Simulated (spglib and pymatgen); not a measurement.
**Si₂Mo structure problem**

Space group P6₂22 (No. 180); a = 4.585 Å, b = 4.585 Å, c = 6.580 Å, α = 90.00°, β = 90.00°, γ = 120.00°

| atom | site | symmetry | x | y | z |
|---|---|---|---|---|---|
| Si | 6j | ..2 | 0.3277 | 0.1639 | 0.1667 |
| Mo | 3d | 222 | 0.5000 | 0.0000 | 0.5000 |

Q: List the spots of the zero-order Laue zone for the beam along [100].

A: one of each Friedel pair, out to 0.77 1/Å (kinematic intensities, thin crystal, no double diffraction; above 0.5 % of the strongest):

```csv
hkl,g (1/Å),d (Å),I (%)
010,0.252,3.971,1.0
011,0.294,3.400,5.2
0 1 -1,0.294,3.400,5.2
012,0.395,2.533,4.0
0 1 -2,0.395,2.533,4.0
003,0.456,2.193,100
020,0.504,1.986,6.7
013,0.521,1.920,0.6
0 1 -3,0.521,1.920,0.6
014,0.658,1.520,2.0
0 1 -4,0.658,1.520,2.0
023,0.679,1.472,4.2
0 2 -3,0.679,1.472,4.2
030,0.755,1.324,3.3
031,0.771,1.298,13
0 3 -1,0.771,1.298,13
```

The structure is the DFT-relaxed one (GGA, GGA+U or r2SCAN) of Materials Project entry mp-8938. By spglib and pymatgen, symprec 0.01 Å.
